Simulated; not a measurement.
Nb3Sn (A15 (Cr3Si type), space group No. 223) at seven volumes, plane-wave PAW PBEsol, scaled uniformly. One row is withheld.

| V (Å³/atom) | P (GPa) |
|---|---|
| 16.539 | ? |
| 17.084 | 12.40 |
| 17.629 | 5.72 |
| 18.174 | 0.00 |
| 18.720 | -4.90 |
| 19.265 | -9.09 |
| 19.810 | -12.67 |

**Question.** Fit the shown pressures and predict the withheld one.

**Answer.** P = (3/2)B₀(x^(7/2) − x^(5/2))[1 + (3/4)(B′ − 4)(x − 1)] with x = (V₀/V)^(2/3). Least squares on the six rows gives V₀ = 18.174 Å³/atom, B₀ = 176 GPa, B′ = 4.19. At V = 16.539, x = 1.0649 and P = 20.22 GPa. The run itself gave 20.20 GPa.

Space group Pm-3n (A15 (Cr3Si type)). The cell was relaxed with PBEsol under the symmetry of its start; of distortions, only those at the zone centre were tested. No spin polarisation was allowed. Spin–orbit coupling is left out wherever it is not named.

Potentials: the earlier of the program's two PAW sets. The files were generated under PBE; for other functionals the program regenerates the frozen cores, and for LDA and PBEsol the local potential too.
